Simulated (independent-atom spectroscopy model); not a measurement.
# Electron backscattering and penetration of Nd₂SeO₂

Material: Nd₂SeO₂, density 6.941 g/cm³ (from a cell in the Crystallography Open Database). Monte Carlo simulation with 6000 electron tracks, free-atom Dirac elastic cross sections and the Joy-Luo stopping power; no straggling, secondaries or channelling.

Beam tilt 0° from the normal.

| beam (keV) | backscatter coefficient | mean exit energy / beam energy | depth holding 99 % of tracks (nm) | median deposition depth (nm) | radius holding 90 % of exits (nm) |
| --- | --- | --- | --- | --- | --- |
| 15 | 0.39 | 0.74 | 870 | 260 | 450 |
| 20 | 0.40 | 0.73 | 1400 | 400 | 740 |
| 30 | 0.40 | 0.74 | 2600 | 780 | 1400 |

Run: 2.5 s of CPU time on 1 thread of Intel(R) Xeon(R) Processor @ 2.60GHz (shared host), peak memory 0.87 GiB.
